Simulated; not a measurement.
# RbBi: distorted cells

Level of theory: DFT PBEsol, scalar-relativistic, plane waves, PAW.

Cutoff 420 eV; k points 10×10×12 on the computed 2-atom cell (Γ-centred); Gaussian smearing, width 0.10 eV; no spin polarisation.

Reference cell:

```yaml
crystal:
  lattice:
    - [4.68527, 0.00000, 0.00000]
    - [0.00000, 4.68527, 0.00000]
    - [0.00000, 0.00000, 3.85888]
  atoms:
    - { symbol: Rb, position: [0.50000, 0.50000, 0.50000] }
    - { symbol: Bi, position: [0.00000, 0.00000, 0.00000] }
```

Each variant moves atoms of this cell by the vectors given, if any (Å), and then applies a symmetric strain (tensor components, Cartesian axes). The reference cell isn't relaxed at this level. Energies are per atom at zero smearing, counted from the lowest variant. Pressure is positive in compression.

1. strain (xx yy zz yz xz xy, %) 1.87 1.87 10.87 0.00 0.00 0.00
2. strain (xx yy zz yz xz xy, %) 5.93 5.93 2.93 0.00 0.00 0.00
3. strain (xx yy zz yz xz xy, %) -1.40 -1.40 1.60 0.00 0.00 0.00; moves: Rb1 (0.000, 0.000, 0.100); Bi2 (0.000, 0.000, -0.100)
4. strain (xx yy zz yz xz xy, %) 0.01 0.01 -2.99 0.00 0.00 0.00

| variant | ΔE (meV/atom) | P (GPa) | largest force (eV/Å) | space group |
| --- | --- | --- | --- | --- |
| 1 | 122.1 | -2.63 | 0.00 | P4/mmm |
| 2 | 102.6 | -2.72 | 0.00 | P4/mmm |
| 3 | 32.4 | -1.23 | 0.23 | P4mm |
| 4 | 0.0 | -1.16 | 0.00 | P4/mmm |

Spin–orbit coupling is left out, which can shift energies with elements as heavy as these.

Cost: 4 timed runs behind this (PBEsol single point; inputs of 2 atoms) took 6.6 to 11 s of wall time each, on one thread (processor not recorded). Launch command: `dft run input.yaml --threads 1 --pin off --max-ram 1331MiB --backend cpu --events-out ev --progress --plain --runs-dir out`. The program was a development build.
